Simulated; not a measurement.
Ce:
```yaml
crystal:
  lattice:
    - [0.00000, 2.36566, 2.36566]
    - [2.36566, 0.00000, 2.36566]
    - [2.36566, 2.36566, 0.00000]
  atoms:
    - { symbol: Ce, position: [0.00000, 0.00000, 0.00000] }
```

Relaxed with PBE. Special points in fractions of this cell's reciprocal vectors: Γ (0.000, 0.000, 0.000); X (0.500, 0.000, 0.500); U (0.625, 0.250, 0.625); K (0.375, 0.375, 0.750); L (0.500, 0.500, 0.500); W (0.500, 0.250, 0.750).

Problem. List the band energies nearest the Fermi level at these points for PBE in a plane-wave PAW code.

Solution. In eV from the Fermi level; about four levels below and three above (degenerate sets whole), none deeper than 8.9 eV; points with the same levels are listed once.

| k | below | above |
|---|---|---|
| Γ | -2.87 -0.21 | 0.38 0.38 0.38 |
| X | -2.85 -2.20 | 0.52 0.62 0.62 |
| U | -2.06 -0.40 | 0.49 0.56 0.57 |
| L | -2.06 -0.12 | 0.47 0.47 0.74 |
| W | -1.18 | 0.05 0.05 0.22 |

Space group Fm-3m (fcc (Cu type)). The PBE relaxation kept the symmetry of its start. The workflow began spin-polarised and lost its moments. The volume lies over 15 % below that of γ-Ce, the fcc phase at room temperature: this cell without moments corresponds to the collapsed α phase, which is also fcc. The 4f shell is in the valence. No Hubbard U is applied. Spin–orbit coupling is left out wherever it is not named.

Potentials: the earlier of the program's two PAW sets.
